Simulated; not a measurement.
With LDA (plane waves, PAW), ZrO$_{2}$ in the orthorhombic phase (Pnma; Zr on 4c, O on 4c, O on 4c) relaxes to a = 10.206 Å, b = 3.427 Å, c = 3.766 Å. O on 4c has 3 nearest neighbours from 2.07 Å (trigonal planar). Against the elements it lies at -3603 meV/atom, with no fitted shifts.

The Kohn–Sham gap is 3.39 eV (indirect).

The workflow started from a Materials Project entry (that database holds measured and hypothetical structures alike); the Crystallography Open Database copy checked does not list it. It is not the phase usual at ambient conditions (space group No. 14). The cell was relaxed with LDA under the symmetry of its start; whether a distortion lowers the energy is not shown. No spin polarisation was allowed. The references are the lowest solids computed at this level, not always the standard phases (solids in place of the gases). Scalar-relativistic: spin–orbit coupling is off unless named, which matters more the heavier the elements.

Potentials: the later of the program's two PAW sets.
